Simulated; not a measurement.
CmAg2 (MoSi2-type structure)

The computed numbers are results of PBE+U (U_eff = 4 eV on Cm 5f), scalar-relativistic (collinear spin) in a plane-wave PAW code at 420 eV, 10×10×10 k-mesh, Gaussian smearing of 0.05 eV. The datasets are the program's generated set soft_2.

```
Cm Ag
1.0
    -1.89350    1.89350    4.80760
     1.89350   -1.89350    4.80760
     1.89350    1.89350   -4.80760
Cm Ag
1 2
Direct
  0.00000 0.00000 0.00000
  0.32525 0.32525 0.00000
  0.67475 0.67475 0.00000
```

The cell came from substitution into a structure type; no database entry of this phase was matched, which doesn't show that none exists.

The geometry is fixed. Moments are started on Cm in several ways. q is the propagation vector of an order in a doubled cell, in units of this cell's reciprocal vectors; doubled cells take an equivalent mesh or are counted from a ferromagnetic run in the same cell, unless said otherwise. Energies count from the first row, the state in which the cell was relaxed.

The starts:
- ferromagnetic
- no spin polarisation
- antiparallel, q = (0, 0, 1/2)
- antiparallel, q = (0, 1/2, 0)
- antiparallel, q = (1/2, 1/2, 1/2)

Q: Which start ends lowest?

A: Lowest: antiparallel, q = (0, 0, 1/2).

| start | largest typed moment (μB) | ΔE (meV/atom) | gap on the mesh (eV) | P (GPa) | final spin moments (μB) |
| --- | --- | --- | --- | --- | --- |
| ferromagnetic | 7.67* | 0.0 | metal | 0.0 | Cm 6.97 |
| no spin polarisation | 0.00 | 2587.2 | metal | -0.5 | none |
| antiparallel, q = (0, 0, 1/2) | 7.00* | -3.8 | metal | 0.0 | Cm 7.00, -7.00 |
| antiparallel, q = (0, 1/2, 0) | 7.00* | -2.0 | metal | 0.0 | Cm 7.00, -7.00 |
| antiparallel, q = (1/2, 1/2, 1/2) | 7.00* | 0.1 | metal | 0.0 | Cm 6.98, -6.98 |

A star marks runs that didn't start from the typed moments alone: they went on from the state of an earlier run.

The next distinct energy lies only 1.8 meV/atom above the lowest at one geometry; relaxing each state, or a finer mesh, could change the order.

The program noted a lower state or an instability beside: antiparallel, q = (1/2, 1/2, 1/2). The lower rows of the table may be what it saw.

The row without spin polarisation prices the pairing of the open shell's electrons, in one of several fillings that the shell can take under U, not a magnetic ordering energy.

Only orders that fit these small cells were tried, so the real crystal's order may be another.

Spin–orbit coupling is left out. Site moments are of spin, integrated over atomic spheres.

The open shells may stand above their lowest state.

Cost: 7 of the runs behind this (inputs of 3 to 6 atoms) took 12 s to 7.8 min of wall time each (median 72 s), on 2 threads (processor not recorded). Among them: PBE+U fixed-volume relaxation (3 atoms), 58 s; PBE+U single point (5 runs, 3 to 6 atoms), 12 s to 1.9 min each. Each time covers all that its run computed. The program was a development build.
